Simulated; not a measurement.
Starting cell, AlIr (CsCl type):

```
CELL_PARAMETERS angstrom
      5.93810     0.00000     0.00000
      2.96905     2.96905     0.00000
      0.00000     0.00000     2.96905
ATOMIC_POSITIONS crystal
  Al 0.00000 0.00000 0.00000
  Al 0.50000 0.00000 0.00000
  Ir 0.00000 0.50000 0.50000
  Ir 0.50000 0.50000 0.50000
```

A phonon eigenvector at M = (0.5, 0.5, 0.0) is frozen into this cell: atom i moves by Q times the vector below, so Q is the largest atomic displacement, in Å. The cell is held. It is one choice among 2 degenerate patterns. (q is in reciprocal vectors of the primitive cell; the cell shown is doubled to hold the pattern.)

| atom | x | y | z |
|---|---|---|---|
| Al1 | 0.000 | 1.000 | 0.000 |
| Al2 | 0.000 | -1.000 | 0.000 |
| Ir3 | -0.134 | 0.000 | 0.000 |
| Ir4 | 0.134 | 0.000 | 0.000 |

Method: LDA (plane waves to 420 eV, PAW, scalar-relativistic). k mesh 16×16×16 (Γ-centred), Fermi-Dirac smearing 0.05 eV. E stands for the smeared free energy. With partly filled bands, energies and forces of such displacements shift with the k mesh and the smearing. AlIr is run without spin polarisation. AlIr was relaxed with its symmetry unable to fall. Spin-orbit coupling is left out, though Ir is heavy. This structure of AlIr comes from the Materials Project and wasn't matched to a measured cell, so whether it has been observed is unchecked. The zero of ΔE is the undisplaced structure.

```json
[
 {"Q (Å)": "-0.100", "ΔE (eV/cell)": "___"},
 {"Q (Å)": "-0.083", "ΔE (eV/cell)": "0.095"},
 {"Q (Å)": "-0.067", "ΔE (eV/cell)": "0.061"},
 {"Q (Å)": "-0.050", "ΔE (eV/cell)": "0.034"},
 {"Q (Å)": "-0.033", "ΔE (eV/cell)": "0.015"},
 {"Q (Å)": "-0.017", "ΔE (eV/cell)": "0.004"},
 {"Q (Å)": "0.000", "ΔE (eV/cell)": "0.000"},
 {"Q (Å)": "0.017", "ΔE (eV/cell)": "0.004"},
 {"Q (Å)": "0.033", "ΔE (eV/cell)": "0.015"},
 {"Q (Å)": "0.050", "ΔE (eV/cell)": "0.034"},
 {"Q (Å)": "0.067", "ΔE (eV/cell)": "0.061"},
 {"Q (Å)": "0.083", "ΔE (eV/cell)": "0.095"},
 {"Q (Å)": "0.100", "ΔE (eV/cell)": "___"}
]
```

Task: What belongs in the gaps?

Result: 
- -0.100, ΔE (eV/cell): 0.138
- 0.100, ΔE (eV/cell): 0.138

(For displaced atoms, the force is minus the slope of the energy, and its curvature is a force constant, which sets phonon frequencies.)
